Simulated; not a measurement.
A starting guess for W:

```yaml
crystal:
  lattice:
    - [2.56892, 1.48317, 9.21224]
    - [-2.56892, 1.48317, 9.21224]
    - [0.00000, -2.96634, 9.21224]
  atoms:
    - { symbol: W, position: [0.08950, 0.08950, 0.58960] }
    - { symbol: W, position: [0.58960, 0.08950, 0.08950] }
    - { symbol: W, position: [0.08950, 0.58960, 0.08950] }
    - { symbol: W, position: [0.41040, 0.91050, 0.91050] }
    - { symbol: W, position: [0.91050, 0.91050, 0.41040] }
    - { symbol: W, position: [0.91050, 0.41040, 0.91050] }
    - { symbol: W, position: [0.16550, 0.16550, 0.16550] }
    - { symbol: W, position: [0.83450, 0.83450, 0.83450] }
    - { symbol: W, position: [0.00000, 0.00000, 0.00000] }
    - { symbol: W, position: [0.45180, 0.45180, 0.45180] }
    - { symbol: W, position: [0.54820, 0.54820, 0.54820] }
    - { symbol: W, position: [0.34830, 0.34830, 0.34830] }
    - { symbol: W, position: [0.65170, 0.65170, 0.65170] }
```

Q: What pressure and largest force component does the unnamed program at the r²SCAN level (PAW) find here?

A: 5.7 GPa and 1.25 eV/Å.

Q: Cell and atoms are relaxed under the start's symmetry. What changes?

A: The volume grows by 1.7 % and the energy changes by -23 meV/atom; space group R-3m. Structure at the end of this first relaxation, on an 8×8×8 k-mesh:
```yaml
crystal:
  lattice:
    - [2.57561, 1.48703, 9.31829]
    - [-2.57561, 1.48703, 9.31829]
    - [0.00000, -2.97406, 9.31829]
  atoms:
    - { symbol: W, position: [0.08946, 0.08946, 0.58604] }
    - { symbol: W, position: [0.58604, 0.08946, 0.08946] }
    - { symbol: W, position: [0.08946, 0.58604, 0.08946] }
    - { symbol: W, position: [0.41396, 0.91054, 0.91054] }
    - { symbol: W, position: [0.91054, 0.91054, 0.41396] }
    - { symbol: W, position: [0.91054, 0.41396, 0.91054] }
    - { symbol: W, position: [0.16725, 0.16725, 0.16725] }
    - { symbol: W, position: [0.83275, 0.83275, 0.83275] }
    - { symbol: W, position: [0.00000, 0.00000, 0.00000] }
    - { symbol: W, position: [0.45484, 0.45484, 0.45484] }
    - { symbol: W, position: [0.54516, 0.54516, 0.54516] }
    - { symbol: W, position: [0.34676, 0.34676, 0.34676] }
    - { symbol: W, position: [0.65324, 0.65324, 0.65324] }
```

The start of the workflow was typed in or built on a structure type; neither database checked (COD, Materials Project) lists it. It is not the phase usual at ambient conditions (space group No. 229). The cell was relaxed with r²SCAN under the symmetry of its start; its stability against distortions is not shown here. The run is not spin-polarised. Scalar-relativistic: spin–orbit coupling is off unless named, which matters more the heavier the elements.

Potentials: the later of the program's two PAW sets.
